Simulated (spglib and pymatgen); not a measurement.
A powder of ZrAu₂ is tetragonal.

Simulated powder pattern, Ag Kα, λ = 0.560885 Å (kinematic, ideal powder, no thermal factors, no anomalous dispersion; the 18 strongest lines at most, above 1 %, up to 2θ = 30°):

```json
[
 {"2θ (°)": "7.28", "I/Imax (%)": "6.3"},
 {"2θ (°)": "9.72", "I/Imax (%)": "11"},
 {"2θ (°)": "12.76", "I/Imax (%)": "66"},
 {"2θ (°)": "14.19", "I/Imax (%)": "100"},
 {"2θ (°)": "14.70", "I/Imax (%)": "4.9"},
 {"2θ (°)": "18.08", "I/Imax (%)": "26"},
 {"2θ (°)": "19.43", "I/Imax (%)": "1.6"},
 {"2θ (°)": "19.51", "I/Imax (%)": "2.3"},
 {"2θ (°)": "20.41", "I/Imax (%)": "2.5"},
 {"2θ (°)": "20.56", "I/Imax (%)": "3.4"},
 {"2θ (°)": "21.97", "I/Imax (%)": "7.5"},
 {"2θ (°)": "23.05", "I/Imax (%)": "52"},
 {"2θ (°)": "25.48", "I/Imax (%)": "19"},
 {"2θ (°)": "25.67", "I/Imax (%)": "9.4"},
 {"2θ (°)": "27.39", "I/Imax (%)": "2.1"},
 {"2θ (°)": "28.59", "I/Imax (%)": "13"},
 {"2θ (°)": "28.76", "I/Imax (%)": "13"},
 {"2θ (°)": "29.45", "I/Imax (%)": "12"}
]
```

Task: Index the lines and give the lattice centring and cell parameters.

Result: Centring I, a = 3.5704 Å, b = 3.5704 Å, c = 8.8309 Å, α = 90.00°, β = 90.00°, γ = 90.00°. Lines: 7.28° (002), 9.72° (101), 12.76° (110), 14.19° (103), 14.70° (112), 18.08° (200), 19.43° (114), 19.51° (202), 20.41° (105), 20.56° (211), 21.97° (006), 23.05° (213), 25.48° (116), 25.67° (220), 27.39° (215), 28.59° (206), 28.76° (310), 29.45° (303). The structure behind the pattern has space group I4/mmm (No. 139); the lines alone need not fix it.

Coordinates from mp-1018103 of the Materials Project (computed, not measured). (spglib and pymatgen; tolerance 0.01 Å.)
